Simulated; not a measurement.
Relaxed CaGaGeH (space group P3m1):

```yaml
crystal:
  lattice:
    - [4.10178, 0.00000, 0.00000]
    - [-2.05089, 3.55225, 0.00000]
    - [0.00000, 0.00000, 4.65464]
  atoms:
    - { symbol: Ca, position: [0.33333, 0.66667, 0.99699] }
    - { symbol: Ga, position: [0.00000, 0.00000, 0.56266] }
    - { symbol: Ge, position: [0.66667, 0.33333, 0.42358] }
    - { symbol: H, position: [0.00000, 0.00000, 0.93557] }
```

Scan: atom 3 (Ge, nearest neighbour Ga at 2.455 Å; its periodic images, 4.1 Å or more away, move with it) is displaced along Cartesian [110], direction (0.707, 0.707, 0.000) in Cartesian axes, by s. The other atoms stay.

Level of theory: PBEsol (plane waves to 420 eV, PAW, scalar-relativistic). k mesh 8×8×6 (Γ-centred), Fermi-Dirac smearing 0.05 eV. The energy includes the smearing's −TS. CaGaGeH was relaxed with its symmetry unable to fall. The zero of ΔE is the undisplaced structure.

The scan covers s from -0.250 to 0.250 Å in 11 points.

Task: Is the energy the same for displacements of ±0.250 Å, and if not, which side lies higher?

Result: Not even: the negative side lies higher at ±0.250 Å. With its periodic images moving along, the atom's site symmetry in this cell is 3m..

Task: What force acts on the atom along the line at s = -0.250 Å?

Result: 2.95 eV/Å.

Task: What is the force constant k = d²E/ds² of this move at s = 0?

Result: 9.76 eV/Å².

(A displaced cell: forces are minus the slopes of the energy, force constants its curvatures, and phonons follow from these.)
